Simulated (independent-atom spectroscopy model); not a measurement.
Peak areas are calculated for a homogeneous solid (computed cross sections, dipole angular factors, TPP-2M paths, tabulated binding energies of the elements, no chemical shifts). The TPP-2M gap parameter is set to 0, which shortens the paths if the solid is an insulator. Listed are full shells bound by more than 14 eV, with kinetic energy above 150 eV and area above 1 % of the strongest (a doublet is listed only if both partners pass the cuts on binding and kinetic energy, and then whole if its stronger partner passes 1 %); Auger lines and the 2s levels of N, O and F are left out, and shallow levels are bands in real solids. Conditions: photon energy 1486.7 eV, 54.7° between source and analyser; density 4.463 g/cm³.

Q: Every element of the compound shows at least one peak. Which elements are present, and in what ratio?

| binding energy (eV) | relative intensity |
| --- | --- |
| 16.8 | 3.1 |
| 19.3 | 1.5 |
| 30.5 | 1.3 |
| 34.3 | 1.6 |
| 63.5 | 2.8 |
| 99.2 | 3.5 |
| 99.8 | 1.8 |
| 102.5 | 24.6 |
| 105.3 | 17.0 |
| 149.7 | 6.0 |
| 196.0 | 17.6 |
| 205.8 | 8.5 |
| 274.7 | 6.9 |
| 532.0 | 56.4 |
| 836.0 | 100.0 |
| 853.0 | 67.9 |
| 1070.8 | 23.2 |
| 1128.0 | 29.8 |
| 1209.0 | 11.5 |

In this model the signal per atom, relative to the largest, is 1.00 for the peak at 836.0, 0.232 for the peak at 1070.8, 0.0600 for the peak at 149.7, 0.141 for the peak at 532.0.

A: NaLaSiO₄. Assignments: 16.8 La 5p3/2, 19.3 La 5p1/2, 30.5 Na 2p, 34.3 La 5s, 63.5 Na 2s, 99.2 Si 2p3/2, 99.8 Si 2p1/2, 102.5 La 4d5/2, 105.3 La 4d3/2, 149.7 Si 2s, 196.0 La 4p3/2, 205.8 La 4p1/2, 274.7 La 4s, 532.0 O 1s, 836.0 La 3d5/2, 853.0 La 3d3/2, 1070.8 Na 1s, 1128.0 La 3p3/2, 1209.0 La 3p1/2. Intensity over signal per atom gives La 100.0/1.00 ≈ 100, Na 23.2/0.232 ≈ 100, Si 6.0/0.0600 ≈ 100, O 56.4/0.141 ≈ 400, in the ratio 1 : 1 : 1 : 4.
